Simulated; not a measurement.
ThCr2Si2-type PaIr2As2

Method: PBE, scalar-relativistic; collinear spin; PAW, 420 eV, 10×10×10 k-mesh, Gaussian smearing of 0.05 eV; PAW files: the program's generated set soft_2.

```
CELL_PARAMETERS angstrom
-2.00538 2.00538 5.61858
2.00538 -2.00538 5.61858
2.00538 2.00538 -5.61858
ATOMIC_POSITIONS crystal
Pa 0.00000 0.00000 0.00000
Ir 0.75000 0.25000 0.50000
Ir 0.25000 0.75000 0.50000
As 0.38225 0.38225 0.00000
As 0.61775 0.61775 0.00000
```

The structure was built from a prototype; whether the compound forms in it isn't claimed.

Magnetic state: non-magnetic, site spin moments none.

Which orbitals carry the states at the Fermi level, and how many states are there?

Within 0.1 eV of it: Pa 5f 58 %, Ir 5d 19 %, Pa 6d 10 % (shares among the projected shells). The density of states at the Fermi level is about 5 states/eV per cell, averaged over 0.3 eV.

Density of states (tetrahedra, averaged over 0.5 eV; states/eV per cell of 5 atoms; energy in eV from the Fermi level; projections on Löwdin-orthogonalised atomic orbitals, summed over sites):

```tsv
E	total	Ir 5d up	Ir 5d down	As 4p	Pa 5f up	Pa 5f down	Pa 6d up	Pa 6d down
-5.60	3.8	0.8	0.8	1.6	0.0	0.0	0.1	0.1
-5.10	4.6	1.2	1.2	1.5	0.0	0.0	0.2	0.2
-4.60	5.6	1.5	1.5	1.8	0.0	0.0	0.2	0.2
-4.10	4.8	1.5	1.5	1.0	0.0	0.0	0.2	0.2
-3.60	4.3	1.5	1.5	0.6	0.0	0.0	0.2	0.2
-3.10	2.9	1.1	1.1	0.3	0.0	0.0	0.1	0.1
-2.60	3.2	1.2	1.2	0.2	0.1	0.1	0.1	0.1
-2.10	5.0	1.9	1.9	0.3	0.1	0.1	0.2	0.2
-1.60	4.5	1.6	1.6	0.3	0.1	0.1	0.2	0.2
-1.10	4.3	1.1	1.1	0.5	0.2	0.2	0.4	0.4
-0.60	3.8	0.7	0.7	0.5	0.5	0.5	0.3	0.3
-0.10	4.3	0.4	0.4	0.4	1.1	1.1	0.2	0.2
0.40	10.3	0.5	0.5	0.3	4.1	4.1	0.3	0.3
0.90	14.0	0.8	0.8	0.4	5.6	5.6	0.3	0.3
1.40	5.7	0.6	0.6	0.6	1.1	1.1	0.5	0.5
1.90	2.2	0.2	0.2	0.4	0.2	0.2	0.3	0.3
2.40	2.0	0.1	0.1	0.3	0.1	0.1	0.4	0.4
2.90	2.9	0.2	0.2	0.5	0.1	0.1	0.5	0.5
3.40	4.5	0.3	0.3	1.0	0.1	0.1	0.9	0.9
3.90	3.9	0.2	0.2	1.0	0.1	0.1	0.8	0.8
4.40	3.7	0.2	0.2	0.9	0.0	0.0	0.7	0.7
4.90	3.5	0.1	0.1	0.8	0.0	0.0	0.7	0.7
```

The calculation's cell holds 77 valence electrons, an odd number. Without magnetic order each band takes two, so one stays part-filled and the crystal must be a metal. (Only strong correlation, outside this picture, could make a Mott insulator of it.)

Spin–orbit coupling, which matters for such heavy elements, is left out.

Timing: the run behind this (5 atoms in its input, 2 SCF iterations) took 2.1 min (wall time) on 4 threads of Arm Neoverse N1. The command was `dft run input.yaml --threads 4 --pin off --max-ram 6144MiB --backend cpu --events-out ev --progress --plain --runs-dir out`. The host was shared with other jobs. The program was a development build.
